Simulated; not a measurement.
This cell of TiS2 (CdI2 type) is off equilibrium:

```yaml
crystal:
  lattice:
    - [6.62963, 0.00000, 0.00000]
    - [-1.65741, 2.87071, 0.00000]
    - [0.00000, 0.00000, 5.44639]
  atoms:
    - { symbol: Ti, position: [0.97506, 0.97506, 0.99444] }
    - { symbol: Ti, position: [0.52494, 0.02494, 0.00556] }
    - { symbol: S, position: [0.33596, 0.33596, 0.23357] }
    - { symbol: S, position: [0.83071, 0.33071, 0.28838] }
    - { symbol: S, position: [0.16404, 0.66404, 0.76643] }
    - { symbol: S, position: [0.66929, 0.66929, 0.71162] }
```

All values below come from LDA (plane waves to 420 eV, PAW, scalar-relativistic). k mesh 8×16×9 (Γ-centred), Fermi-Dirac smearing 0.05 eV. Stress and pressure are positive under compression. With partly filled bands, energies and forces of such displacements shift with the k mesh and the smearing. The relaxation of TiS2 began in C2/m and ended in this group. TiS2 is run without spin polarisation. TiS2 was relaxed with its symmetry unable to fall.

Problem. Predict the force on every atom, in eV/Å.

Solution. 
| atom | Fx | Fy | Fz |
|---|---|---|---|
| Ti1 | 1.096 | 0.633 | 0.262 |
| Ti2 | -1.096 | -0.633 | -0.262 |
| S3 | -0.057 | -0.033 | 0.731 |
| S4 | 0.096 | 0.055 | -1.028 |
| S5 | 0.057 | 0.033 | -0.731 |
| S6 | -0.096 | -0.055 | 1.028 |

Problem. What is the stress tensor (GPa)?

Solution. 
```
    1.9      0.3     -0.3
    0.3      1.6     -0.2
   -0.3     -0.2     -1.1
```
The pressure, a third of the trace, is 0.8 GPa.

(A displaced cell: forces are minus the slopes of the energy, force constants its curvatures, and phonons follow from these.)
